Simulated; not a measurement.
In the unnamed program at the LDA level (PAW), ZnNi in the CsCl type structure (Pm-3m) relaxes to a = 2.807 Å. Its formation energy from the elements is -0.28 eV/atom, with no fitted shifts.

Electronic character: metallic (no gap).

The bulk modulus is 191 GPa. The relaxed-ion elastic constants in GPa are C11 = 175, C12 = 200, C44 = 131. The highest mode at Γ lies at 32.2 meV.

The first step of the workflow began from a Materials Project structure, measured or hypothetical; the Crystallography Open Database files this formula in space group No. 221, but the cells were not matched. Its standing as an ambient phase is unchecked. Symmetry was held in the LDA relaxation. At this level the phase is mechanically unstable. The run is not spin-polarised. As this level gives no gap, shear constants depend on the k-mesh and smearing (Fermi–Dirac, 0.1 eV here). The references are the lowest solids computed at this level, not always the standard phases.

Potentials: the later of the program's two PAW sets.
